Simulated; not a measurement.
## Is this CoSi₄Ni₃ structure stable?

The structure comes from a generated guess, relaxed at this level; another structure or a mixture of phases may lie lower.

Level of theory: DFT PBE, scalar-relativistic, plane waves, PAW. Settings of the last relaxation (8-atom cell): 420 eV, 12×6×8 k points, Gaussian smearing of 0.10 eV, no spin polarisation.

Space group Pmm2 (No. 25). a = 3.093 Å, b = 6.353 Å, c = 4.720 Å, α = 90.00°, β = 90.00°, γ = 90.00°
| atom | site | symmetry | x | y | z |
| --- | --- | --- | --- | --- | --- |
| Co | 1d | mm2 | 0.5000 | 0.5000 | 0.3374 |
| Si | 1d | mm2 | 0.5000 | 0.5000 | 0.8385 |
| Si | 1c | mm2 | 0.5000 | 0.0000 | 0.8464 |
| Si | 2g | m.. | 0.0000 | 0.2574 | 0.1589 |
| Ni | 1c | mm2 | 0.5000 | 0.0000 | 0.3399 |
| Ni | 2g | m.. | 0.0000 | 0.2446 | 0.6600 |

Energies over the elements count from the elements' standard structures at the same level, with no fitted energy shifts.

Q: These tests were run: energy against the elements; random kick, then relaxation without symmetry; phonons on a 2×1×2 q mesh. What do they show?

A:

| test | result |
| --- | --- |
| energy against the elements | −0.48 eV/atom |
| random kick, then relaxation without symmetry | returns |
| phonons on a 2×1×2 q mesh | no imaginary mode on the mesh |

It fails none of these tests. Other phases of the system weren't compared here, so this isn't yet thermodynamic stability.

Trial moments died out on the coarse mesh, so the last step has no spin; another magnetic start might hold. The kick test ran on a coarse mesh. The run for the phonons used a 12×6×8 k mesh and Fermi–Dirac smearing of 0.15 eV.

Wall times, where recorded: PBE single point (8 atoms), 25 s; PBE cell relaxation (2 runs, 8 atoms), 1.8 to 2.4 min each; PBE phonon run, 33 min. They ran on 4 threads of Arm Neoverse V2. Launch command: `dft run input.yaml --threads 4 --pin off --max-ram 8192MiB --backend cpu --events-out ev --progress --plain --runs-dir out`. The times give a sense of scale, and aren't a controlled comparison. The hosts were shared, and the program was a development build.
